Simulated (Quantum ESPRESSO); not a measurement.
K2SnBr6: field gradients at the nuclei

```xyz
9
Lattice="0.0000 5.3237 5.3237 5.3237 0.0000 5.3237 5.3237 5.3237 0.0000" Properties=species:S:1:pos:R:3 pbc="T T T"
K      7.9856     7.9856     7.9856
K      2.6619     2.6619     2.6619
Sn     0.0000     0.0000     0.0000
Br     5.3237     5.3237     2.6140
Br     5.3237     5.3237     8.0335
Br     2.6140     5.3237     5.3237
Br     8.0335     5.3237     5.3237
Br     5.3237     2.6140     5.3237
Br     5.3237     8.0335     5.3237
```
The cell comes from the Materials Project (a computed structure). It is K2SnBr6 in Fm-3m; whether this form has been observed was not checked. Stability against distortions was not tested. Forces on the atoms reach 0.20 eV/Å at this level.

Computed: field gradients by the PAW reconstruction of the field gradient on a scalar-relativistic PBE ground state (a modified build of Quantum ESPRESSO, JTH datasets), 20 Ha, k-mesh 4×4×4 through Γ.

| site | site symmetry | Vzz (a.u.) | η_Q | ∣C_Q∣ (MHz) |
|---|---|---|---|---|
| K (atoms 1, 2) | -43m | 0 | – | 0 (³⁹K) |
| Sn (atom 3) | m-3m | 0 | – | – |
| Br (atoms 4, 5, 6, 7, 8, 9) | 4mm | 3.565 | 0.00 | 262 (⁷⁹Br) |

Quadrupole moments taken as inputs (sizes, barn, from the tables of PySCF and pymatgen): ³⁹K 0.0585, ⁷⁹Br 0.313.

Principal values are ordered |Vxx| ≤ |Vyy| ≤ |Vzz|, η = (Vxx − Vyy)/Vzz, and C_Q = eQVzz/h is given by its size. Cores are frozen. Against all-electron runs on small test molecules, this scheme's |Vzz| missed by −5 % on Br.
